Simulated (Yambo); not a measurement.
Yambo run on K$_{2}$Se (anti-fluorite, space group Fm-3m, No. 225). The wavefunctions are PBE (stringent potentials; pw.x of Quantum ESPRESSO, ONCV potentials, without SOC) ones on a 2×2×2 mesh (21 occupied bands); a = 5.3801 Å, b = 5.3801 Å, c = 5.3801 Å, α = 60.00°, β = 60.00°, γ = 60.00°.

Yambo input:

```
rim_cut
gw0
dyson
el_el_corr
HF_and_locXC
ppa
em1d
RandQpts= 1000000
RandGvec= 1 Ry
EXXRLvcs= 104 Ry
VXCRLvcs= 416 Ry
Chimod= "HARTREE"
% BndsRnXp
 10 | 309 |
%
NGsBlkXp= 12 Ry
% LongDrXp
 1.0 | 1.0 | 1.0 |
%
PPAPntXp= 27.2114 eV
% GbndRnge
 1 | 309 |
%
GTermKind= "none"
DysSolver= "n"
ExtendOut
% QPkrange
 1 | 1 | 21 | 22 |
 3 | 3 | 21 | 21 |
%
```

k points by index: 1 = Γ, 3 = X.

Table of the .qp output:

```
#    K-point    Band    Eo [eV]    E [eV]    E-Eo [eV]    Vxc [eV]    Vnlxc [eV]    Sc|Eo [eV]    Sc|E [eV]    dSc/dw|Eo [eV]    Re(Z)    Im(Z)
#
    1    21    -0.156720    -1.431539    -1.274819    -12.24129    -15.22251    1.390353    1.706404    -6.745495    0.801348    -0.001577
    1    22    2.220451    2.419136    0.198685    -6.560009    -3.267016    -3.057306    -3.094308    -5.064243    0.843092    -0.001372
    3    21    0.000000    -1.299407    -1.299407    -12.61047    -15.63566    1.402457    1.725783    -6.770216    0.800765    -0.001578
```
(The two width columns are left out.) Convergence of these settings isn't established.

Geometry relaxed with PBEsol.
